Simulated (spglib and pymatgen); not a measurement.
# ZnS in P3m1

Space group P3m1 (No. 156); a = b = 3.809 Å, c = 87.111 Å, α = β = 90.00°, γ = 120.00°

```
atom  site  symmetry       x       y       z
----  ----  --------  ------  ------  ------
Zn      1a       3m.  0.0000  0.0000  0.0714
Zn      1b       3m.  0.3333  0.6667  0.3214
Zn      1b       3m.  0.3333  0.6667  0.2143
Zn      1c       3m.  0.6667  0.3333  0.1429
Zn      1c       3m.  0.6667  0.3333  0.3571
Zn      1a       3m.  0.0000  0.0000  0.3929
Zn      1c       3m.  0.6667  0.3333  0.4643
Zn      1a       3m.  0.0000  0.0000  0.8214
Zn      1b       3m.  0.3333  0.6667  0.6429
Zn      1c       3m.  0.6667  0.3333  0.5714
Zn      1c       3m.  0.6667  0.3333  0.7857
Zn      1b       3m.  0.3333  0.6667  0.5357
Zn      1c       3m.  0.6667  0.3333  0.8572
Zn      1b       3m.  0.3333  0.6667  0.8929
Zn      1a       3m.  0.0000  0.0000  0.2857
Zn      1a       3m.  0.0000  0.0000  0.6071
Zn      1c       3m.  0.6667  0.3333  0.6786
Zn      1a       3m.  0.0000  0.0000  0.7143
Zn      1b       3m.  0.3333  0.6667  0.1071
Zn      1a       3m.  0.0000  0.0000  0.9286
Zn      1c       3m.  0.6667  0.3333  0.0357
Zn      1a       3m.  0.0000  0.0000  0.1786
Zn      1b       3m.  0.3333  0.6667  0.0000
Zn      1a       3m.  0.0000  0.0000  0.5000
Zn      1c       3m.  0.6667  0.3333  0.9643
Zn      1b       3m.  0.3333  0.6667  0.4286
Zn      1c       3m.  0.6667  0.3333  0.2500
Zn      1b       3m.  0.3333  0.6667  0.7500
S       1a       3m.  0.0000  0.0000  0.2054
S       1b       3m.  0.3333  0.6667  0.3482
S       1c       3m.  0.6667  0.3333  0.8125
S       1c       3m.  0.6667  0.3333  0.9910
S       1b       3m.  0.3333  0.6667  0.4553
S       1b       3m.  0.3333  0.6667  0.0268
S       1a       3m.  0.0000  0.0000  0.6339
S       1a       3m.  0.0000  0.0000  0.8482
S       1b       3m.  0.3333  0.6667  0.9196
S       1a       3m.  0.0000  0.0000  0.4196
S       1a       3m.  0.0000  0.0000  0.0982
S       1b       3m.  0.3333  0.6667  0.1339
S       1a       3m.  0.0000  0.0000  0.3125
S       1c       3m.  0.6667  0.3333  0.8839
S       1a       3m.  0.0000  0.0000  0.5268
S       1c       3m.  0.6667  0.3333  0.3839
S       1b       3m.  0.3333  0.6667  0.6696
S       1b       3m.  0.3333  0.6667  0.7768
S       1c       3m.  0.6667  0.3333  0.5982
S       1b       3m.  0.3333  0.6667  0.2411
S       1a       3m.  0.0000  0.0000  0.7411
S       1a       3m.  0.0000  0.0000  0.9553
S       1c       3m.  0.6667  0.3333  0.7054
S       1c       3m.  0.6667  0.3333  0.2768
S       1c       3m.  0.6667  0.3333  0.0625
S       1c       3m.  0.6667  0.3333  0.4911
S       1b       3m.  0.3333  0.6667  0.5625
S       1c       3m.  0.6667  0.3333  0.1696
```

Question: How many optical modes are there at Γ, of which symmetry, and which show in IR and Raman spectra?

Answer: Point group 3m, 56 atoms in the primitive cell, 168 modes. Γ = 56A1 + 56E. Acoustic: A1 + E. IR active: 55A1 + 55E. Raman active: 55A1 + 55E. Silent: none. (Labels as in phonopy's character tables, standard setting.)

Structure: Materials Project mp-554820, relaxed with DFT. By spglib and pymatgen, symprec 0.01 Å.
